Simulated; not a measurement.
ZnF₂ (rutile, P4_2/mnm) under volume change, LDA in a plane-wave PAW code, shape and atoms relaxed at each volume.

| V (Å³/atom) | E − E(relaxed) (meV/atom) | P (GPa) | gap on the k-mesh (eV) |
|---|---|---|---|
| 10.041 | 43.0 | 15.21 | 3.59 |
| 10.372 | 18.0 | 9.22 | 3.53 |
| 10.703 | 4.3 | 4.20 | 3.49 |
| 11.034 | 0.0 | -0.01 | 3.45 |
| 11.365 | 3.8 | -3.50 | 3.44 |
| 11.696 | 14.0 | -6.32 | 3.44 |
| 12.027 | 29.4 | -8.48 | 3.41 |

Problem. What does a third-order Birch–Murnaghan fit give for V₀, B₀ and B′?

Solution. V₀ = 11.03 Å³/atom, B₀ = 125 GPa, B′ = 5.4.

The cell was relaxed with LDA under the symmetry of its start.

Potentials: the later of the program's two PAW sets.
